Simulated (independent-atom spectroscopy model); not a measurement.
**Photoelectron survey of Sb₂Pt₃**

Material: Sb₂Pt₃, density 14.273 g/cm³ (from a DFT-relaxed cell). Peak areas are calculated for a homogeneous solid (computed cross sections, dipole angular factors, TPP-2M paths, tabulated binding energies of the elements, no chemical shifts). The TPP-2M gap parameter is set to 0, which shortens the paths if the solid is an insulator. At this photon energy non-dipole terms are ignored and TPP-2M is extrapolated. Listed are full shells bound by more than 14 eV, with kinetic energy above 150 eV and area above 1 % of the strongest (a doublet is listed only if both partners pass the cuts on binding and kinetic energy, and then whole if its stronger partner passes 1 %); Auger lines and the 2s levels of N, O and F are left out, and shallow levels are bands in real solids.

Input settings:

```yaml
task: "xps"
elements: ["Sb", "Pt"]
counts: [2, 3]
density: 14.273   # g/cm^3
photon_energy: 2984.3   # eV
source_analyser_angle: 45   # deg
valence_electrons: 40
tpp_gap_parameter: 0.0   # eV
```

Conditions: photon energy 2984.3 eV, 45° between source and analyser.

```
binding energy (eV)  assignment  relative intensity
               32.1    Sb 4d5/2                 2.4
               33.3    Sb 4d3/2                 1.7
               51.7    Pt 5p3/2                 4.1
               65.3    Pt 5p1/2                 2.1
               71.2    Pt 4f7/2                12.1
               74.5    Pt 4f5/2                 9.6
               95.6       Sb 4p                 6.2
              101.7       Pt 5s                 1.9
              153.2       Sb 4s                 2.0
              314.6    Pt 4d5/2                34.0
              331.6    Pt 4d3/2                24.2
              519.4    Pt 4p3/2                21.6
              528.2    Sb 3d5/2                16.2
              537.5    Sb 3d3/2                11.3
              609.1    Pt 4p1/2                 9.8
              725.4       Pt 4s                 7.3
              766.4    Sb 3p3/2                18.3
              812.7    Sb 3p1/2                 9.5
              940.0       Sb 3s                 7.0
             2122.0    Pt 3d5/2               100.0
             2202.0    Pt 3d3/2                67.5
```
